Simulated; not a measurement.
Structures of Li₃MnP₂: which is lowest?

Plane-wave DFT with scalar-relativistic PAW potentials, cutoff 420 eV, Γ-centred meshes chosen by cell and gap, Gaussian smearing with energies taken to zero width. Every cell was relaxed (cell and atoms) in a run of its own, within the symmetry of its start. Functional: PBE.

Relaxed structures (starts from databases or built by putting these elements on another compound's sites):
A. Cmmm, 6 atoms in the computed cell, a = 4.366 Å, b = 9.758 Å, c = 4.085 Å; sites (symmetry × multiplicity) Li ..2/m × 4 + mmm × 2, Mn mmm × 2, P m2m × 4; start: built
B. P6/mmm, 6 atoms in the computed cell, a = 4.711 Å, c = 4.119 Å; sites (symmetry × multiplicity) Li mmm × 3, Mn 6/mmm × 1, P -6m2 × 2; start: built

Problem. Rank them by energy. Could pressure change the order?

Solution.
```tsv
structure	group	E − E(lowest) (meV/atom)	V (Å³/atom)	gap on mesh (eV)
A	Cmmm	0.0	14.51	0.00
B	P6/mmm	66	13.19	0.00
```

A is lowest, 66 meV/atom under B. B is denser by 1.31 Å³/atom, so pressure favours it: ΔE/ΔV, with ΔE in eV and 1 eV/Å³ = 160.2 GPa, gives about 8 GPa for equal enthalpy if both cells were rigid, a rough figure since the two compress differently. Other structures may lie lower than all of these, and vibrations aren't counted.

Only parallel moments were tried here. Magnetic cells started from one order each; another order can shift an energy by tens of meV per atom.

Of two timed runs behind this (PBE cell relaxation; inputs of 6 atoms), the shorter took 2 min of wall time and the longer 3.8 min, on one thread of Arm Neoverse V2. Launch command: `dft run input.yaml --threads 1 --pin off --max-ram 2560MiB --backend cpu --events-out ev --progress --plain --runs-dir out`. The hosts were shared with other jobs. The program was a development build.
